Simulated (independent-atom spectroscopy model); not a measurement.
## Electron backscattering and penetration of S₄I₂O₁₅

Material: S₄I₂O₁₅, density 3.35 g/cm³ (from a DFT-relaxed cell). Monte Carlo simulation with 6000 electron tracks, free-atom Dirac elastic cross sections and the Joy-Luo stopping power; no straggling, secondaries or channelling.

Input settings:

```yaml
task: "sem"
elements: ["S", "I", "O"]
counts: [4, 2, 15]
density: 3.35   # g/cm^3
beam_energy: [5, 20, 50]   # keV
tilt: 60   # deg
```

Beam tilt 60° from the normal.

| beam (keV) | backscatter coefficient | mean exit energy / beam energy | depth holding 99 % of tracks (nm) | median deposition depth (nm) | radius holding 90 % of exits (nm) |
| --- | --- | --- | --- | --- | --- |
| 5 | 0.43 | 0.72 | 240 | 59 | 170 |
| 20 | 0.46 | 0.76 | 2400 | 630 | 1600 |
| 50 | 0.47 | 0.77 | 11000 | 3100 | 7400 |

Run: 1.6 s of CPU time on 1 thread of Intel(R) Xeon(R) Processor @ 2.60GHz (shared host), peak memory 0.87 GiB.
